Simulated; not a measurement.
In2OS2:
```xyz
5
Lattice="3.6557 0.0000 0.0000 -1.8279 3.1659 0.0000 0.0000 0.0000 38.0000" Properties=species:S:1:pos:R:3 pbc="T T F"
S      0.0000     2.1106    16.0219
In     1.8279     1.0553    17.2923
S      1.8279     1.0553    19.6549
In     0.0000     0.0000    21.3368
O      0.0000     2.1106    21.9781
```
The layer is periodic in x and y and isolated along z.

Relaxed with r²SCAN+D4. Special points in fractions of this cell's reciprocal vectors: Γ (0.000, 0.000, 0.000); M (0.500, 0.000, 0.000); K (0.333, 0.333, 0.000).

**Question.** List the band energies nearest the valence-band maximum at these points for plane-wave PAW r²SCAN+D4.

**Answer.** In eV from the valence-band maximum; about four levels below and three above (degenerate sets whole), none deeper than 8.9 eV; points with the same levels are listed once.

| k | below | above |
|---|---|---|
| Γ | -1.31 -1.31 -1.16 0.00 0.00 | 1.01 2.89 5.26 |
| M | -2.44 -2.21 -1.05 -0.34 | 2.66 2.87 4.11 |
| K | -2.40 -2.31 -1.85 -0.77 | 3.10 3.66 5.11 |

Space group P3m1 (polar In2Se3 (zinc-blende-like, planes S-In-S-In-O)-type). The layer was typed in or built on a layer type; whether it exists free-standing was not checked. The cell was relaxed with r²SCAN+D4 under the symmetry of its start; its stability against distortions is not shown here. Spin–orbit coupling is left out wherever it is not named.

Potentials: the later of the program's two PAW sets.
